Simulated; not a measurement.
## GdCo3B2

Method: PBE with spin–orbit coupling; two-component spinors; PAW, 420 eV, Γ-centred 8×8×10 mesh, 0.05 eV Gaussian smearing. The datasets are the program's generated set soft_2.

```yaml
crystal:
  lattice:
    - [5.03017, 0.00000, 0.00000]
    - [-2.51509, 4.35626, 0.00000]
    - [0.00000, 0.00000, 3.00485]
  atoms:
    - { symbol: Gd, position: [0.00000, 0.00000, 0.00000] }
    - { symbol: Co, position: [0.50000, 0.00000, 0.50000] }
    - { symbol: Co, position: [0.50000, 0.50000, 0.50000] }
    - { symbol: Co, position: [0.00000, 0.50000, 0.50000] }
    - { symbol: B, position: [0.33333, 0.66667, 0.00000] }
    - { symbol: B, position: [0.66667, 0.33333, 0.00000] }
```

The chain of runs began from a cell as deposited in COD, expanded in volume.

Magnetic state: ferromagnetic, site spin moments Gd 6.60 μB, along [001] (Cartesian), which lowers the symmetry.

The run above is the reference. The same cell was run again with other input settings; several of them aren't fit for production, so the rows show the settings' effect and aren't properties of the material.

| keys changed | outcome | ΔE (meV/atom) | P (GPa) | gap on the mesh (eV) | cell moment (μB) | largest force component (eV/Å) | SCF iterations | rough core-seconds | new warnings |
| --- | --- | --- | --- | --- | --- | --- | --- | --- | --- |
| none (reference) | converged | 0.0 | 0.0 | metal | 6.92 | 0.000 | – | – | – |
| scf.initial_density.chi_scale: 0.0 | converged | 0.0 | 0.0 | metal | 6.92 | 0.000 | 22 | 600 | – |
| scf.mixing.preconditioner: "none" | converged | 0.0 | 0.0 | metal | 6.92 | 0.000 | 24 | 500 | – |

ΔE is the energy with the smearing extrapolated to zero. It is left out where the change alters the Hamiltonian or the spin treatment. The varied runs start from atomic densities (corrected by the program's trained start where that serves), with the default search for lower states unless a row changes it, while the reference went on from a saved state, so a magnet may end in another state whatever the setting.

Task: What happens with these changes: basis.ecutwfc: 420 → "500 eV"; hamiltonian.hubbard: {"sites": [{"species": "Co", "l": "d", "u_eff": 3.0}], "double_counting": "fll"}?

Result: outcome converged, P (GPa) 2.1, gap on the mesh (eV) metal, cell moment (μB) 8.08, largest force component (eV/Å) 0.000, SCF iterations 20, rough core-seconds 400, new warnings filled band counts differ across k points.

Of the reference: Without a U the 4f levels of Gd lie too near the Fermi level, so their share of the states there, and what hangs on it, is overstated. No antiparallel order was tried.

Hardware for the timed runs behind this: 4 threads of Arm Neoverse V1. The hosts were shared, and the program was a development build.
